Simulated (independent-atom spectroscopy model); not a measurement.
**Te₄Pt₃: neutron scattering length density**

Material: Te₄Pt₃, density 11.198 g/cm³ (from a cell in the Crystallography Open Database). Computed from tabulated neutron scattering lengths and cross sections; absorption goes as the wavelength, and magnetic scattering is left out.

Input settings:

```yaml
task: "neutron"
elements: ["Te", "Pt"]
counts: [4, 3]
density: 11.198   # g/cm^3
wavelength: 1.798   # A
hydrogen: "none present"
```

Wavelength 1.798 Å.

| Property | Result |
| --- | --- |
| Scattering length density | 3.17 × 10⁻⁶ Å⁻² |
| Critical q | 0.0126 Å⁻¹ |
| Absorption coefficient | 0.306 cm⁻¹ |
| Incoherent coefficient | 0.00462 cm⁻¹ |
| N × coherent cross section (no crystal structure) | 0.318 cm⁻¹ |
| 1/e length, absorption and incoherent | 32.2 mm |
| X-ray scattering length density at Cu Kα (rₑNΣf₁, Henke) | 74.4 × 10⁻⁶ Å⁻² |
